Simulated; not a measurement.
V2O5 and its competing phases

All numbers below come from an electronic-structure code, DFT PBE, scalar-relativistic, plane waves, PAW. All cells share a 420 eV cutoff and Γ-centred k meshes spaced at most about 0.3 Å⁻¹ (about 0.25 or finer for metals, 2π included). No spin polarisation.

The zero of energy is the elements' standard structures at the same level (O₂ as a molecule); no fitted shifts are applied.

Temperature and zero-point effects are left out. No dispersion correction is applied, so the spacing and binding between layers, chains or molecules are poorly described (Pmmn), and this can change margins and order among such cells. No Hubbard U is applied to the 3d shell of V.

The competitors are the elements and 10 reference phases of this chemical system (from databases or known types, among them V2O3, V2O5, V3O5, V4O7, V5O9, V6O11, V6O13, V7O13), relaxed at the same level; some compounds that the Crystallography Open Database lists (V3O8, V4O9, V7O3, V8O15, V9O17) aren't among them, so the margin is a lower bound.

The candidate was reached from: 5-connected net, bridging atoms on its edges.

```
V O
1.0
    -2.48550    2.48550    4.40542
     2.48550   -2.48550    4.40542
     2.48550    2.48550   -4.40542
V O
2 5
Direct
  0.30053 0.30053 0.00000
  0.69947 0.69947 0.00000
  0.00000 0.00000 0.50000
  0.50000 0.00000 0.00000
  0.00000 0.50000 0.00000
  0.50000 0.50000 0.50000
  0.50000 0.50000 0.00000
```

**Question.** Is it stable, and against what?

**Answer.** Not the lowest form: another structure of the same formula lies lower. Its formation energy is -2.110 eV/atom. The lowest competing phase at this composition is this:

```
phase    space group  source  share of atoms  ΔE_f (eV/atom)
 V2O5  Pmmn (No. 59)     COD          1.0000          -2.293
```

The candidate lies 183 meV/atom above this phase. Its margin to the true hull is at least that. The candidate matches no cell in the subsets of the Crystallography Open Database and the Materials Project at hand. It is metastable at best. Shaken at random and relaxed again it fell by 196 meV/atom, so it probably isn't a firm minimum.
